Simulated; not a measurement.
**Two-dimensional MoAs4Ge2, first-principles data**

MoAs4Ge2:
```xyz
7
Lattice="3.6883 0.0000 0.0000 -1.8441 3.1941 0.0000 0.0000 0.0000 47.0000" Properties=species:S:1:pos:R:3 pbc="T T F"
As     0.0000     2.1294    18.4109
Ge     1.8441     1.0647    19.5880
As     1.8441     1.0647    22.0340
Mo     0.0000     0.0000    23.5000
As     1.8441     1.0647    24.9660
Ge     1.8441     1.0647    27.4120
As     0.0000     2.1294    28.5891
```
The layer is periodic in x and y and isolated along z.

Method: the unnamed program at the PBE level (PAW). Lattice and atoms are relaxed at this level; other levels are named.

Structure:

```
Quantity                                    Result
-------------------------------------  -----------
In-plane lattice                       a = 3.688 Å
Distance between the outermost nuclei      10.18 Å
```

Electronic structure:

```
Property                                                                                                                              Value
---------------------------------------------------------------------------------------------------  --------------------------------------
Band gap                                                                                                                 0.46 eV (indirect)
Valence-band maximum                                                                                 on the Γ–M line, 8 % of the way from Γ
Conduction-band minimum                                                                                                                at K
Ionisation potential (Kohn–Sham)                                                                                                    4.96 eV
Electron affinity (Kohn–Sham)                                                                                                       4.50 eV
Electron effective mass, in the valley at K                                                                                         0.67 mₑ
Electron effective mass with spin–orbit coupling, in the valley at K                                                                0.54 mₑ
Hole effective mass with spin–orbit coupling, in the valley on the K–Γ line, 93 % of the way from K           1.1 along x, 1.7 along y (mₑ)
Gap with spin–orbit coupling                                                                                                        0.42 eV
```

Space group P-6m2 (MA2Z4 (prismatic core, outer Z over the empty site)-type). The layer was typed in or built on a layer type; whether it exists free-standing was not checked. The cell was relaxed with PBE under the symmetry of its start; whether a distortion lowers the energy is not shown. The run is not spin-polarised. Spin–orbit coupling is left out wherever it is not named.

Potentials: the later of the program's two PAW sets.
